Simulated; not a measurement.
KNbO₃:
```xyz
5
Lattice="3.9539 0.0000 0.0000 0.0000 3.9539 0.0000 0.0000 0.0000 4.1501" Properties=species:S:1:pos:R:3 pbc="T T T"
Nb     1.9769     1.9769     1.8983
K      0.0000     0.0000     3.8972
O      1.9769     1.9769     3.7136
O      1.9769     0.0000     1.6906
O      0.0000     1.9769     1.6906
```

Relaxed with HSE06.

Question: Give the Bader charges and basin volumes of the independent atoms, HSE06 (plane waves, PAW).

Answer: 

```csv
atom,Bader charge (e),Bader volume (Å³)
Nb1,+2.91,9.0
K2,+0.84,15.8
O3,-1.21,13.4
O4,-1.28,13.3
```

Space group P4mm. This is a known high-temperature phase of the composition, computed here at zero pressure and temperature. Symmetry was held in the HSE06 relaxation; its stability against distortions is not shown here. No spin polarisation was allowed.

Potentials: the later of the program's two PAW sets.
